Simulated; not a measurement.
The relaxed structure here is a generated cell of HgTe: the first start was made by placing the elements on the sites of a structure type, and the end was not matched to a known phase here, so it may be hypothetical. Known forms of HgTe include space group No. 216.

The end point of a relaxation of HgTe. Space group I4₁32 (No. 214). Calculation: r2SCAN (plane waves to 500 eV, PAW, scalar-relativistic).

```cif
data_Hg8Te8
_chemical_formula_sum 'Te8 Hg8'
_space_group_name_H-M_alt 'I4132'
_space_group_IT_number 214
_space_group_name_Hall 'I 4bd 2c 3'
_cell_length_a 8.32197
_cell_length_b 8.32197
_cell_length_c 8.32197
_cell_angle_alpha 90.000
_cell_angle_beta 90.000
_cell_angle_gamma 90.000
loop_
_atom_site_label
_atom_site_type_symbol
_atom_site_symmetry_multiplicity
_atom_site_Wyckoff_symbol
_atom_site_fract_x
_atom_site_fract_y
_atom_site_fract_z
_atom_site_occupancy
Te1 Te 8 b 0.37500 0.37500 0.37500 1
Hg1 Hg 8 a 0.12500 0.12500 0.12500 1
```
(The calculation used a cell of 8 atoms; values per cell refer to that cell.)

```yaml
volume_per_atom: 36.02 Å³
band_gap: no gap (metallic)
Density of states at the Fermi level: about 0.37 states/eV/atom (0.05 eV Fermi–Dirac broadening, 8×8×8 k-mesh)
shortest_distances: Te–Te 2.94 Å; Hg–Hg 2.94 Å
k-mesh: 8×8×8
```

Band energies at high-symmetry points (eV from the Fermi level; labels of this space group; no spin-orbit coupling), from −5 eV up to 5.0 eV:

```csv
point,energies
Γ,-4.91 -4.91 -2.85 -2.85 -2.85 -2.44 -2.44 -2.44 -1.21 -1.21 -1.21 -1.19 1.80 1.80 2.51 2.51 2.51
H,-4.02 -4.02 -4.02 -2.15 -0.54 -0.54 -0.54 -0.48 -0.48 -0.48 1.79 1.79 1.79 2.26 2.26 2.36 3.34
N,-4.95 -4.42 -3.96 -3.44 -3.06 -2.97 -1.95 -1.66 -1.12 -0.66 -0.62 0.93 1.25 1.41 2.02 2.27 2.43 3.79 3.83 3.83 4.97
P,-4.93 -4.93 -4.62 -4.62 -2.96 -2.96 -2.12 -2.12 -1.51 -1.51 -1.17 -1.17 1.18 1.18 1.83 1.83 2.35 2.35 3.98 3.98 4.57 4.57
```

In the relaxed cell each Te has three Te neighbours at 2.94 Å, and each Hg has three Hg neighbours at the same distance. The calculation was run without spin polarisation.

The run could not lose the symmetry of its start, so the end can be a saddle point.
